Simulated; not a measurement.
**All-electron card of ThSiAu**

```yaml
crystal:
  lattice:
    - [4.28404, 0.00000, 0.00000]
    - [-2.14202, 3.71009, 0.00000]
    - [0.00000, 0.00000, 4.20473]
  atoms:
    - { symbol: Th, position: [0.00000, 0.00000, 0.00000] }
    - { symbol: Si, position: [0.33333, 0.66667, 0.50000] }
    - { symbol: Au, position: [0.66667, 0.33333, 0.50000] }
```

Atom numbers follow the list: Th1, Si2, Au3.

The conventional cell has a = 4.284 Å, b = 4.284 Å, c = 4.205 Å, α = 90.00°, β = 90.00°, γ = 120.00°. Th (atom 1) has 6 Si at 3.25 Å and 6 Au at 3.25 Å as nearest neighbours. Around Si (atom 2) lie 3 Au at 2.47 Å. Au (atom 3) has 3 Si at 2.47 Å as nearest neighbours.

The cell is the one relaxed in the Materials Project (mp-9164), not relaxed further here; entries there can be hypothetical.

No spin–orbit coupling, which matters for the heavy atoms here.

Methods: DFT, PBEsol, all-electron LAPW, scalar-relativistic; DFT, PBEsol, PAW with the program's default frozen-core files, scalar-relativistic.

For LAPW: a Γ-centred 9×9×8 k mesh, Fermi–Dirac smearing of 0.03 eV, basis error target 1 meV/atom, no spin polarisation. PAW takes a cutoff of 420 eV at this cell (files made with PBE, cores remade for this functional). The runs share mesh, smearing and spin set-up. Values come from LAPW unless marked.

| Item | Value |
| --- | --- |
| Pressure at this cell | -3.39 GPa |
| Bader charges (from the PAW run) | Th1 +1.75, Si2 -0.15, Au3 -1.60 e |
| Stress xx, yy, zz (compression positive) | -3.02, -3.02, -4.12 GPa |
| Löwdin charges (with 0.25 e of the cell spilling out of the atomic basis, so their sizes and signs hang on that basis) | Th1 0.02, Si2 -0.53, Au3 0.76 e |
| Volume per atom | 22.28 Å³ |

Q: Band gap: what does the calculation give?

A: none: with an odd electron count and no spin polarisation the bands can't all be full, a metal in this set-up (spin order or a larger cell could open a gap).

Q: Give the computed value. Density of states at the Fermi level (0.2 eV bin).

A: 2.76 states/eV per cell.

Cost: of two timed runs behind this (inputs of 3 atoms), the shorter needed 44 s of wall time and the longer 2.8 min, on one thread (processor not recorded). The program was a development build.
